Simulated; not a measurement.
Data:

SiRu:
Space group P2₁3 (No. 198); a = b = c = 4.737 Å, α = β = γ = 90.00°

```
atom  site  symmetry       x       y       z
----  ----  --------  ------  ------  ------
Si      4a       .3.  0.8375  0.8375  0.8375
Ru      4a       .3.  0.1290  0.1290  0.1290
```

This is the PBE-relaxed structure.

All from PBE in a plane-wave PAW code, unless another level is named. Give the band gap.

0.22 eV (indirect).

What about the smallest direct gap on the standard path?

0.34 eV.

Next, the gap with spin–orbit coupling?

0.15 eV.

And the formation energy from the elements (no fitted shifts)?

-0.63 eV/atom.

And the weight of the conduction-edge state by species (Voronoi cells)?

Ru 91 %, Si 9 %.

And the weight of the valence-edge state by species (Voronoi cells)?

Ru 76 %, Si 24 %.

Space group P2_13. Symmetry was held in the PBE relaxation. The run is not spin-polarised. The references are the lowest solids computed at this level, not always the standard phases. Scalar-relativistic: spin–orbit coupling is off unless named, which matters more the heavier the elements.

Potentials: the earlier of the program's two PAW sets.
